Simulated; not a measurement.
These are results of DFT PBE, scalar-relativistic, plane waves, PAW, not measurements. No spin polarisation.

A search for Sn₂HgBN₃ relaxed 23 candidates briefly (structure types from databases with the species swapped and random cells on Wyckoff sites, of up to 7 atoms) and refined the best few, then tested the leader with random kicks.

Energies over the elements count from the elements' standard structures at the same level (N₂ as a molecule), with no fitted energy shifts. The references include grey tin and crystalline Hg.

**Question.** What did the search find?

**Answer.** Space group C2 (No. 5), monoclinic, a = 9.047 Å, b = 5.225 Å, c = 7.806 Å, β = 112.2°. Around Sn lie 3 N at 2.07 Å and 1 Hg at 2.78 Å; B has 3 N at 1.46 Å; Hg has 2 Sn at 2.78 Å; around N on a site of symmetry 2 lie 1 B at 1.46 Å and 2 Sn at 2.07 Å; N on a site of symmetry 1 is surrounded by 1 B at 1.46 Å and 2 Sn at 2.07 Å. It came from a random cell (P31m), after a further fall when its atoms were moved at random. Its energy over the elements is −0.086 eV/atom, and it has a gap of 1.22 eV on the mesh. Its phonons weren't computed. With its atoms moved at random it came back. 1 candidate of the short list didn't finish refining.

```xyz
7
Lattice="4.5235 -2.6125 0.0000 4.5235 2.6125 0.0000 -2.9444 0.0000 7.2298" Properties=species:S:1:pos:R:3 pbc="T T T"
Sn    1.5445    0.3752    4.4513
Sn    4.5581    0.3752    2.7786
B     3.0513   -2.2395    3.6149
Hg    4.5235    0.3759    0.0000
N     3.0513   -0.7793    3.6149
N    -0.2082   -0.3590    3.6205
N     6.3107   -0.3590    3.6094
```

It is the lowest that this search found, not a proven ground state; larger cells weren't tried, and a mixture of other phases may lie lower. Spin–orbit coupling, which can matter for Hg, is left out. Kohn–Sham gaps at this level usually fall short of measured ones. The missing spin–orbit coupling can work the other way here. The runs of the search kept here took about 270 CPU minutes on Arm Neoverse V1, a shared host. Some candidate types were left out of the draw beforehand, so a known form may be missing.
